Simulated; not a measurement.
A distorted cell of PbI$_{2}$ (space group R-3m):

```
CELL_PARAMETERS angstrom
      2.26530     1.30787     7.04715
     -2.26530     1.30787     7.04715
      0.00000    -2.61575     7.04715
ATOMIC_POSITIONS crystal
  Pb 0.00000 0.00000 0.00000
  I  0.75609 0.75609 0.75609
  I  0.24391 0.24391 0.24391
```

These are r2SCAN+rVV10 (plane waves to 500 eV, PAW, scalar-relativistic) values and carry that method's errors. k mesh 9×9×9 (Γ-centred), Fermi-Dirac smearing 0.05 eV. The energy includes the smearing's −TS. Stress and pressure are positive under compression. PbI2 was relaxed with its symmetry unable to fall. Spin-orbit coupling is left out, though I and Pb are heavy.

Question: Give the stress tensor in GPa and the pressure.

Answer: 
```
   0.31     0.00     0.00
   0.00     0.31     0.00
   0.00     0.00     0.27
```
The pressure, a third of the trace, is 0.30 GPa.

Question: It is the relaxed cell scaled evenly to V/V₀ = 0.980, atoms relaxed where free. What is its energy relative to the relaxed cell?

Answer: 0.8 meV/atom.

(Under strain, the slope of the energy per volume gives the stress and its curvature an elastic modulus.)
